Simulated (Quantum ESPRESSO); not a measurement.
## Quadrupole interaction in NaLaS$_{2}$

```xyz
8
Lattice="-2.8967 2.8967 6.0800 2.8967 -2.8967 6.0800 2.8967 2.8967 -6.0800" Properties=species:S:1:pos:R:3 pbc="T T T"
Na     0.0000     0.0000     0.0000
Na     0.0000     2.8967     3.0400
La     2.8967     0.0000     3.0400
La     0.0000     0.0000     6.0800
S      2.8967     0.0000     5.9209
S      0.0000     0.0000     8.9609
S      0.0000     0.0000     3.1990
S      2.8967     0.0000     0.1591
```
The geometry is a computed Materials Project entry, not a measured one. It is NaLaS2 in I4₁/amd; whether this form has been observed was not checked. Stability against distortions was not tested. The run has no spin polarisation.

Computed: field gradients by a PBE PAW density (pw.x of a modified build of Quantum ESPRESSO, JTH datasets) with the all-electron reconstruction of Petrilli and co-workers, 30 Ha, k-mesh 6×6×6 through Γ.

```csv
site,site symmetry,Vzz (10²¹ V/m²),η_Q,∣C_Q∣ (MHz)
"Na (atoms 1, 2)",-4m2,0.79,0.00,1.98 (²³Na)
"La (atoms 3, 4)",-4m2,-3.88,0.00,18.7 (¹³⁹La)
"S (atoms 5, 6, 7, 8)",2mm,0.62,0.21,1.01 (³³S)
```

Quadrupole moments taken as inputs (sizes, barn, from the tables of PySCF and pymatgen): ²³Na 0.104, ¹³⁹La 0.2, ³³S 0.0678.

Principal values are ordered |Vxx| ≤ |Vyy| ≤ |Vzz|, η = (Vxx − Vyy)/Vzz, and C_Q = eQVzz/h is given by its size. Cores are frozen. Against all-electron runs on small test molecules, this scheme's |Vzz| missed by −3 % on S. Na, La had no test against all-electron runs. Spin–orbit coupling is left out, a limit on La. The structure is static (0 K, no zero-point motion).
